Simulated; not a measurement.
How far is this MgZr2 from the hull?

Theory: DFT PBE, scalar-relativistic, plane waves, PAW. All cells share a 420 eV cutoff and Γ-centred k meshes spaced at most about 0.3 Å⁻¹ (about 0.25 or finer for metals, 2π included). No spin polarisation.

Formation energies are uncorrected and refer to the elements' standard structures at the same level.

All energies are static (0 K, no zero-point motion).

The competitors are the elements and 3 reference phases of this chemical system (from databases or known types: MgZr, MgZr2, MgZr3), relaxed at the same level; other known phases may be missing.

The candidate was reached from: HoMg2 type (Fd-3m).

```
Mg Zr
1.0
     0.00000    4.14747    4.14747
     4.14747    0.00000    4.14747
     4.14747    4.14747    0.00000
Mg Zr
2 4
Direct
  0.75000 0.75000 0.75000
  0.50000 0.50000 0.50000
  0.12500 0.62500 0.12500
  0.12500 0.12500 0.12500
  0.62500 0.12500 0.12500
  0.12500 0.12500 0.62500
```

**Question.** Into what would it decompose?

**Answer.** Its formation energy is 0.267 eV/atom. The lowest competing mixture at this composition is this:

| phase | space group | source | share of atoms | ΔE_f (eV/atom) |
| --- | --- | --- | --- | --- |
| Mg | - | element | 0.3333 | -0.0019 |
| Zr | - | element | 0.6667 | -0.0009 |

The lowest database cells of Mg (-0.0019) and Zr (-0.0009) lie slightly below the reference, hence the non-zero entries.

The mixture lies at -0.001 eV/atom, and the candidate lies 0.27 eV/atom above it. The candidate matches no cell in the subsets of the Crystallography Open Database and the Materials Project at hand. A phase this far over the hull is unlikely to be made. It has the cubic Laves (C15) type.
